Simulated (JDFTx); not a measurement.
System: Hg(1 0 -1 1) (P6/mmm bulk; lattice of mp-10861, not re-optimised at this level), 1x1 cell of 12 atoms in 12 planes, area 31.19 Å² a face, 9.1 Å between the outermost planes in a cell 24.8 Å high; k mesh 4×4×1, Fermi width 0.01 Ha, no spin polarisation. Mercury is a liquid at ambient conditions; this is a crystal of it.

Profiles through the double layer of this slab, charged, in CANDLE, water, 2 M NaCl; PBE, GBRV ultrasoft potentials, plane waves to 20/100 Ha, JDFTx (a modified build). z is the height above the outermost atoms, φ the plane-averaged electrostatic potential energy of an electron (zero in the bulk liquid), ρ_b the bound charge of solvent and ions, s the cavity shape function (0 in the solid, 1 in the liquid).

| z (Å) | n (e/Å³) | s | φ (eV) | ρ_b (10⁻³ e/Å³) |
|---|---|---|---|---|
| 0.95 | 0.0754 | 0.00 | -0.936 | -0.90 |
| 1.41 | 0.0187 | 0.01 | -0.350 | -2.43 |
| 1.87 | 0.0047 | 0.09 | -0.060 | -1.58 |
| 2.32 | 0.0012 | 0.30 | -0.015 | 0.32 |
| 2.78 | 0.0003 | 0.59 | -0.009 | 0.26 |
| 3.24 | 0.0001 | 0.84 | -0.007 | 0.07 |
| 3.70 | 0.0000 | 0.98 | -0.005 | 0.02 |
| 4.16 | 0.0000 | 1.00 | -0.004 | 0.00 |
| 4.62 | 0.0000 | 1.00 | -0.004 | 0.00 |
| 5.08 | 0.0000 | 1.00 | -0.003 | 0.00 |
| 5.54 | 0.0000 | 1.00 | -0.002 | 0.00 |
| 6.00 | 0.0000 | 1.00 | -0.002 | 0.00 |
| 6.46 | 0.0000 | 1.00 | -0.002 | 0.00 |
| 6.92 | 0.0000 | 1.00 | -0.001 | 0.00 |
| 7.38 | 0.0000 | 1.00 | -0.001 | 0.00 |

Task: Is the electrode positively or negatively charged, and roughly by how much?

Result: Positively: σ = 3.2 μC/cm² per face. The liquid's bound charge is of the opposite sign overall, and far from the surface φ decays with the screening length (2.1 Å).
